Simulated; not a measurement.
**Profile along the Cu–Pt line in Cu3Pt (Cu3Au type)**

Cu3Pt (Cu3Au type)

```cif
data_Cu3Pt
_chemical_formula_sum 'Cu3 Pt1'
_space_group_name_H-M_alt 'Pm-3m'
_space_group_IT_number 221
_space_group_name_Hall '-P 4 2 3'
_cell_length_a 3.72787
_cell_length_b 3.72787
_cell_length_c 3.72787
_cell_angle_alpha 90.000
_cell_angle_beta 90.000
_cell_angle_gamma 90.000
loop_
_atom_site_label
_atom_site_type_symbol
_atom_site_symmetry_multiplicity
_atom_site_Wyckoff_symbol
_atom_site_fract_x
_atom_site_fract_y
_atom_site_fract_z
_atom_site_occupancy
Cu1 Cu 3 c 0.00000 0.50000 0.50000 1
Pt1 Pt 1 a 0.00000 0.00000 0.00000 1
```

Fields along a shortest Cu–Pt line of a {100} plane (2.64 Å), from Cu to Pt, interpolated on the slice's grid (step about 0.2 Å). All values below come from PBE (plane waves to 420 eV, PAW, scalar-relativistic). k mesh 13×13×13. These are valence fields of a PAW run, semicore shells included where kept as valence: close to a nucleus they are smooth pseudo fields. Cu3Pt is run without spin polarisation. Cu3Pt was relaxed with its symmetry unable to fall. Spin-orbit coupling is left out, though Pt is heavy.

| distance from Cu (Å) | valence electron density (e/Å³) | electron localisation function |
|---|---|---|
| 0.00 | 69.83 | x |
| 0.26 | 35.94 | x |
| 0.53 | 6.73 | 0.32 |
| 0.79 | 1.08 | 0.18 |
| 1.06 | 0.37 | 0.18 |
| 1.32 | 0.36 | 0.28 |
| 1.58 | 0.68 | 0.31 |
| 1.85 | 2.29 | 0.48 |
| 2.11 | 6.48 | 0.65 |
| 2.38 | 10.58 | x |
| 2.64 | 12.00 | x |

x: too close to a nucleus for the ELF to mean much.

Density on the Cu–Pt line (2.64 Å) at its density minimum, 1.2 Å from Cu: 0.33 e/Å³. ELF at that point: 0.2.
